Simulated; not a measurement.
CuI:
Space group Pc (No. 7); a = 4.259 Å, b = 8.518 Å, c = 7.376 Å, α = 90.00°, β = 125.27°, γ = 90.00°

```
atom  site  symmetry       x       y       z
----  ----  --------  ------  ------  ------
Cu      2a         1  0.7300  0.6254  0.2677
Cu      2a         1  0.7337  0.1247  0.2687
I       2a         1  0.9809  0.6248  0.0180
I       2a         1  0.9826  0.1251  0.0185
```

Relaxed with r²SCAN.

Problem. Tabulate the valence density and the electron localisation function along the shortest Cu–I contact (2.60 Å), DFT-r²SCAN with PAW potentials.

Solution. 

| distance from Cu (Å) | density (e/Å³) | ELF |
|---|---|---|
| 0.26 | 36.79 | 0.78 |
| 0.39 | 17.48 | 0.54 |
| 0.52 | 7.10 | 0.33 |
| 0.65 | 2.80 | 0.22 |
| 0.78 | 1.15 | 0.16 |
| 0.91 | 0.55 | 0.13 |
| 1.04 | 0.39 | 0.15 |
| 1.17 | 0.38 | 0.31 |
| 1.30 | 0.42 | 0.56 |
| 1.43 | 0.53 | 0.69 |
| 1.56 | 0.70 | 0.69 |
| 1.69 | 0.91 | 0.65 |
| 1.82 | 1.28 | 0.59 |
| 1.95 | 2.74 | 0.49 |
| 2.08 | 6.25 | 0.34 |
| 2.21 | 11.05 | 0.20 |
| 2.34 | 15.38 | 0.13 |

The density is the valence pseudo-density with augmentation charge, so density and ELF within about 1 Å of a nucleus are not all-electron values.

The cell lies within 0.08 Å of space group F-43m (zinc blende), so the lower symmetry may be a remainder of the relaxation. The r²SCAN relaxation kept the symmetry of its start. No spin polarisation was allowed. Scalar-relativistic: spin–orbit coupling is off unless named, which matters more the heavier the elements.

Potentials: the later of the program's two PAW sets.
